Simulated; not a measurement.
CaO:
```xyz
2
Lattice="0.0000 2.6064 2.6064 2.6064 0.0000 2.6064 2.6064 2.6064 0.0000" Properties=species:S:1:pos:R:3 pbc="T T T"
Ca     0.0000     0.0000     0.0000
O      1.3032     1.3032     1.3032
```

Relaxed with r²SCAN.

Problem. Give charges and volumes of the independent atoms from Bader basins, r²SCAN (plane waves, PAW).

Solution. 

| atom | Bader charge (e) | Bader volume (Å³) |
|---|---|---|
| Ca1 | +1.52 | 14.1 |
| O2 | -1.52 | 21.3 |

Space group F-43m (zinc blende). The start of the workflow was typed in or built on a structure type; neither database checked (COD, Materials Project) lists it. It is not the phase usual at ambient conditions (space group No. 225). Symmetry was held in the r²SCAN relaxation; whether a distortion lowers the energy is not shown.

Potentials: the later of the program's two PAW sets.
